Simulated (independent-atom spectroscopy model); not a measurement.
Model calculation of the angle-resolved photoelectron peak ratio of a uniform film on a substrate, with effective attenuation lengths from TPP-2M inelastic mean free paths (nominal band gaps) corrected for elastic scattering by the single-scattering albedo, Dirac-Hartree-Slater cross sections, magic-angle geometry in the dipole approximation. Angles are from the surface normal. Film W (17.51 g/cm³) on GaN (6.15 g/cm³), photon energy 1253.6 eV, peaks W 4d5/2 (film) and Ga 3p3/2 (substrate).

Attenuation lengths: 1.15 nm for the film peak in the film, 1.27 nm for the substrate peak in the film and 1.76 nm in the substrate.

Q: The model is R = R∞·[1 − exp(−d/(L_f cos θ))]/exp(−d/(L_s cos θ)), with L_f and L_s the lengths of the film and substrate peaks in the film, and R∞ = 3.522 the ratio of the two bulk signals. How thick is the film?

```csv
emission angle (°),film/substrate ratio
0,73.3
10,76.9
20,89.8
30,119
40,191
45,268
```

A: d = 3.9 nm. At normal emission 1 − exp(−d/L_f) = 0.967 and exp(−d/L_s) = 0.0465, which gives R ≈ 73.3.
